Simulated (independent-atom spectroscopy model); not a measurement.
X-ray reflectivity of HfN / GaAs

Model calculation of the specular X-ray reflectivity by Parratt recursion with Névot-Croce roughness and Henke factors; no beam divergence or background; θ is the grazing angle of incidence, not 2θ. Photon energy 8047.8 eV; layers from the top.

```csv
layer,density (g/cm³),thickness (nm),roughness of its top (nm)
HfN,13.09,2.92,0.23
GaAs,5.32,substrate,0.59
```

```csv
θ (°),log₁₀ R
0.1,-0.02
0.15,-0.02
0.2,-0.04
0.25,-0.05
0.3,-0.10
0.35,-0.46
0.4,-0.66
0.45,-0.82
0.5,-0.97
0.55,-1.10
0.6,-1.23
0.65,-1.35
0.7,-1.47
0.75,-1.59
0.8,-1.71
0.85,-1.84
0.9,-1.96
0.95,-2.09
1,-2.22
1.05,-2.36
1.1,-2.49
1.15,-2.64
1.2,-2.78
1.25,-2.93
1.3,-3.08
1.35,-3.22
1.4,-3.36
1.45,-3.48
1.5,-3.59
1.55,-3.67
1.6,-3.72
1.65,-3.76
1.7,-3.78
1.75,-3.80
1.8,-3.81
1.85,-3.82
1.9,-3.84
1.95,-3.86
2,-3.88
2.05,-3.92
```

The reflectivity stays below one half from 0.35° on. Away from its ends the grid shows no minima deeper than 0.02 in log₁₀ R, and log₁₀ R is -3.9 at 2.05°.
